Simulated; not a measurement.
**Question.** Write an input for a single-point calculation of CmMn with LDA (scalar-relativistic), a cutoff of 420 eV (density cutoff 4 times that), a Γ-centred 6×6×4 mesh and Gaussian smearing of 0.05 eV, with collinear spin, starting moments 7.00, 3.50 μB on the atoms in order. Forces, stress and eigenvalues are wanted, and also Löwdin populations. The structure:
```
Cm Mn
1.0
     3.2789383152    0.0000000000    0.0000000000
     0.0000000000    3.2789383152    0.0000000000
     0.0000000000    0.0000000000    4.2977512918
Cm Mn
1 1
Direct
  0.0000000000 0.0000000000 0.0000000000
  0.5000000000 0.5000000000 0.5000000000
```

**Answer.** 
```yaml
crystal:
  lattice:
    - [3.2789383152, 0.0, 0.0]
    - [0.0, 3.2789383152, 0.0]
    - [0.0, 0.0, 4.2977512918]
  atoms:
    - { symbol: Cm, position: [0.0, 0.0, 0.0], spin: 7.0 }
    - { symbol: Mn, position: [0.5, 0.5, 0.5], spin: 3.5 }
basis:
  ecutwfc: 420
  ecutrho_ratio: 4
kpoints:
  mp_grid: { grid: [6, 6, 4] }
hamiltonian:
  xc: lda
scf:
  occupations: { method: gaussian, width: 0.05 }
output:
  forces: true
  stress: true
  eigenvalues: true
  populations: true
magnetization:
  spin_polarized: true
```

Run as written, it has 33 valence electrons, 903 plane waves at Γ, 16 symmetry operations and 30 irreducible k-points; it took 22 SCF iterations in all. It took about 22 core-seconds on a shared host.

The start was a prototype's sites filled with these elements, not a measured cell.
